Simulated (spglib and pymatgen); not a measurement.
Film: PdI2, Pnnm (No. 58), a = 7.0001 Å, b = 7.9847 Å, c = 3.8837 Å, α = β = γ = 90.00°.

Substrate: InP, F-43m (No. 216), a = b = c = 5.9039 Å, α = β = γ = 90.00°; face (111).

Task: How well do low-index faces of PdI2 match InP (111)? Give a small common cell within about 3 % in length and 1 % in angle.

Result: Several could match; the one computed here: lattice matching after Zur and McGill, cells up to 250 Å², about 3 % in length and 1 % in angle, strain as put on the film; geometry alone, chemistry at the interface ignored.

```json
[
 {"film face": "(100)", "film meshes": "none", "substrate meshes": "–", "area (Å²)": "–", "side 1 (Å)": "–", "side 2 (Å)": "–", "angle (°)": "–", "strain 1 (%)": "–", "strain 2 (%)": "–"},
 {"film face": "(010)", "film meshes": "none", "substrate meshes": "–", "area (Å²)": "–", "side 1 (Å)": "–", "side 2 (Å)": "–", "angle (°)": "–", "strain 1 (%)": "–", "strain 2 (%)": "–"},
 {"film face": "(001)", "film meshes": "none", "substrate meshes": "–", "area (Å²)": "–", "side 1 (Å)": "–", "side 2 (Å)": "–", "angle (°)": "–", "strain 1 (%)": "–", "strain 2 (%)": "–"},
 {"film face": "(110)", "film meshes": "6", "substrate meshes": "16", "area (Å²)": "241.5", "side 1 (Å)": "11.05", "side 2 (Å)": "22.09", "angle (°)": "81.8", "strain 1 (%)": "-2.3", "strain 2 (%)": "-0.2"}
]
```

InP: Structure: Materials Project mp-20351, relaxed with DFT.

The structure is the DFT-relaxed one (GGA, GGA+U or r2SCAN) of Materials Project entry mp-569017. (spglib and pymatgen; tolerance 0.01 Å.)
